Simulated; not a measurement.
hypothetical SiGe (space group P-6m2)

```yaml
crystal:
  lattice:
    - [3.66415, 0.00000, 0.00000]
    - [-1.83207, 3.17324, 0.00000]
    - [0.00000, 0.00000, 3.18618]
  atoms:
    - { symbol: Ge, position: [0.00000, 0.00000, 0.00000] }
    - { symbol: Si, position: [0.66667, 0.33333, 0.50000] }
```

The slice is a (-1 1 0 0) plane (indices of the conventional cell) through the point (0.000, 0.000, 0.000) (fractional), spanned by u = [001] and v = [110] in vectors of this cell: u (3.19 Å) and v (3.66 Å, at 90° to u). It covers one period; positions are fractions (u, v).

All values below come from PBE (plane waves to 420 eV, PAW, scalar-relativistic). k mesh 15×15×15. These are valence fields of a PAW run, semicore shells included where kept as valence: close to a nucleus they are smooth pseudo fields. SiGe was placed on the given prototype; in this space group it isn't among the measured cells at hand, so it is a hypothetical phase, unless it forms under other conditions. SiGe was relaxed with its symmetry unable to fall.

**Question.** Predict the map of the electron localisation function (ELF) on the slice.

**Answer.** 
```tsv
v \ u	0.00	0.12	0.24	0.35	0.47	0.59	0.71	0.82	0.94
0.90	x	0.15	0.38	0.35	0.20	0.27	0.37	0.30	x
0.80	0.35	0.40	0.44	0.44	0.32	0.37	0.47	0.42	0.37
0.70	0.44	0.48	0.53	0.53	0.53	0.53	0.54	0.51	0.45
0.60	0.30	0.34	0.47	0.59	0.63	0.62	0.54	0.40	0.31
0.50	0.17	0.24	0.43	0.59	0.63	0.62	0.52	0.32	0.19
0.40	0.30	0.34	0.47	0.59	0.63	0.62	0.54	0.40	0.31
0.30	0.44	0.48	0.53	0.53	0.53	0.53	0.54	0.51	0.45
0.20	0.35	0.40	0.44	0.44	0.32	0.37	0.47	0.42	0.37
0.10	x	0.15	0.38	0.35	0.20	0.27	0.37	0.30	x
0.00	x	x	0.33	0.32	0.17	0.24	0.35	0.18	x
```

Values: electron localisation function (ELF). Points within 0.5 Å of a nucleus are blanked (x), as the pseudised field means little there.
